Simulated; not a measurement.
All numbers below come from an electronic-structure code, DFT PBE, scalar-relativistic, plane waves, PAW. Cutoff 420 eV, Γ-centred meshes of about 0.25 Å⁻¹ or finer for metals and 0.3 Å⁻¹ for insulators (2π included), Gaussian smearing. No spin polarisation.

A search for In4S3 relaxed 24 candidates briefly (structure types from databases with the species swapped, cells proposed by chemical analogy and random cells on Wyckoff sites, of up to 14 atoms) and refined the best few, then tested the leader with random kicks and phonons.

The zero of energy is the elements' standard structures at the same level; no fitted shifts are applied.

Problem. What is the best cell found for In4S3?

Solution. Space group P-6m2 (No. 187), hexagonal, a = 3.900 Å, c = 16.469 Å. In on its first site is surrounded by 3 S at 2.55 Å and 1 In at 2.83 Å; In on its second site is surrounded by 3 S at 2.88 Å; around S on a site of symmetry 3m lie 3 In at 2.55 Å; S on a site of symmetry -6m2 has 6 In at 2.88 Å. It came from a cell proposed by chemical analogy (P-6m2). The next of the refined candidates lies 4 meV/atom higher, a margin that mesh noise or the functional's error could turn. Its energy over the elements is −0.413 eV/atom, and it has a gap of 0.05 eV on the mesh. A soft mode of 5i cm⁻¹ leaves its stability open. With its atoms moved at random it came back. 1 other screened cell within 0.15 eV/atom of the leader went unrefined.

Space group P-6m2 (No. 187). a = 3.900 Å, b = 3.900 Å, c = 16.469 Å, α = 90.00°, β = 90.00°, γ = 120.00°
```
atom  site  symmetry       x       y       z
  In    2i       3m. 0.6667  0.3333  0.9141
  In    2h       3m. 0.3333  0.6667  0.6093
   S    2g       3m. 0.0000  0.0000  0.8417
   S    1f      -6m2  0.6667  0.3333  0.5000
```

It is the lowest that this search found, not a proven ground state; larger cells weren't tried, and a mixture of other phases may lie lower. No dispersion correction is applied, so the spacing and binding between layers, chains or molecules are poorly described. The reference form of S is held partly by dispersion forces, which this level lacks. Small gaps are read on the mesh alone, and bands can cross between its points. The runs of the search kept here took about 130 CPU minutes on Intel(R) Xeon(R) 6975P-C (Granite Rapids), a shared host. Some types were kept out of the candidates beforehand, so the set may lack a known form.
